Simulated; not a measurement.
GaN (rock salt), relaxed and computed with several functionals (plane waves, PAW).

```json
[
 {"functional": "LDA", "a (Å)": "4.181", "gap (eV)": "0.59", "B₀ by P(V) fit (GPa)": "249"},
 {"functional": "r²SCAN", "a (Å)": "4.217", "gap (eV)": "1.17", "B₀ by P(V) fit (GPa)": "243"},
 {"functional": "HSE06", "a (Å)": "4.210", "gap (eV)": "1.94", "B₀ by P(V) fit (GPa)": "250"}
]
```

Not the usual ambient phase: GaN, rock salt. All cells were relaxed under the symmetry of their starts (and spin orders); stability against distortions was not tested throughout. Spin–orbit coupling is left out wherever it is not named.

Potentials: the earlier of the program's two PAW sets. The files were generated under PBE; for other functionals the program regenerates the frozen cores, and for LDA and PBEsol the local potential too.

The program is a plane-wave DFT code.
